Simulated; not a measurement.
## AcN (CrB-type structure)

The computed numbers are results of PBE, scalar-relativistic (no spin polarisation) in a plane-wave PAW code at 600 eV, Γ-centred 10×10×10 mesh, 0.05 eV Gaussian smearing; PAW files: the program's generated set soft_2.

```
Ac N
1.0
     1.88303   -6.53791    0.00000
     1.88303    6.53791    0.00000
     0.00000    0.00000    3.81689
Ac N
2 2
Cartesian
  1.8830 -4.6303 0.9542
  1.8830 4.6303 2.8627
  1.8830 -2.2133 0.9542
  1.8830 2.2133 2.8627
```

This is a trial structure made by placing the elements on a prototype's sites, so it needn't be the stable form.

The cell is relaxed to zero pressure at this level.

The cell has space group Cmcm (read at 0.01 Å). In it the stress is 0.00, 0.03, 0.02, 0.00, 0.00, 0.00 GPa and the largest force component 0.006 eV/Å. Each change below starts from this cell, without further relaxation. Stress is in GPa, positive in compression, in the order xx, yy, zz, yz, xz, xy; energies are counted from the cell above.

Question: What happens when atom 2 (Ac) is moved by 0.20 Å along x?

Answer: The energy changes by 46.9 meV per cell, and the force on it along the shift is -0.528 eV/Å (−F/u = 2.64 eV/Å²). Stress: 0.33, 0.37, 0.66, 0.00, 0.00, -2.45. The gap on the mesh goes from 0.30 eV to 0.29 eV.
| atom | Fx (eV/Å) | Fy | Fz |
| --- | --- | --- | --- |
| Ac1 | 0.279 | -0.073 | 0.000 |
| Ac2 | -0.528 | 0.120 | 0.000 |
| N3 | 0.047 | -0.026 | 0.000 |
| N4 | 0.202 | -0.021 | 0.000 |

Question: What happens when atom 3 (N) is moved by 0.02 Å along y?

Answer: The energy changes by 1.5 meV per cell, and the force on it along the shift is -0.151 eV/Å (−F/u = 7.56 eV/Å²). Stress: 0.01, -0.19, 0.08, 0.00, 0.00, 0.00.
```
atom  Fx (eV/Å)      Fy     Fz
 Ac1      0.000   0.071  0.000
 Ac2      0.000   0.104  0.000
  N3      0.000  -0.151  0.000
  N4      0.000  -0.023  0.000
```

Question: What stress follows from an engineering strain of 1 % in xz, atoms carried along?

Answer: 0.01, 0.04, 0.04, 0.00, -0.49, 0.00 GPa; the energy changes by 1.4 meV per cell. The gap on the mesh goes from 0.30 eV to 0.27 eV.
The change of the stress over the strain gives a clamped-atom stiffness of about 49 GPa for this component.
In a harmonic crystal the energy would rise by V(½Cε² − σ₀ε), with σ₀ the stress of the unstrained cell, = 1.4 meV, which matches.

Question: What stress follows from an engineering strain of -2 % in xx, atoms carried along?

Answer: 3.88, 0.82, 1.25, 0.00, 0.00, 0.00 GPa; the energy changes by 22.4 meV per cell. The gap on the mesh goes from 0.30 eV to 0.27 eV.
```
atom  Fx (eV/Å)      Fy     Fz
 Ac1      0.000  -0.206  0.000
 Ac2      0.000   0.206  0.000
  N3      0.000  -0.009  0.000
  N4      0.000   0.009  0.000
```
The change of the stress over the strain gives a clamped-atom stiffness of about 194 GPa for this component, a secant value that lies under the elastic constant in tension and over it in compression, by several per cent for each per cent of strain.
In a harmonic crystal the energy would rise by V(½Cε² − σ₀ε), with σ₀ the stress of the unstrained cell, = 22.7 meV, which matches.

Spin–orbit coupling, which matters for such heavy elements, is left out.

Timing: 5 timed runs behind this (PBE single point; inputs of 4 atoms) took 16 to 78 s of wall time each (median 25 s), on 2 threads (processor not recorded). Launch command: `dft run input.yaml --threads 2 --pin off --max-ram 3072MiB --backend cpu --events-out ev --progress --plain --runs-dir out`. The program was a development build.
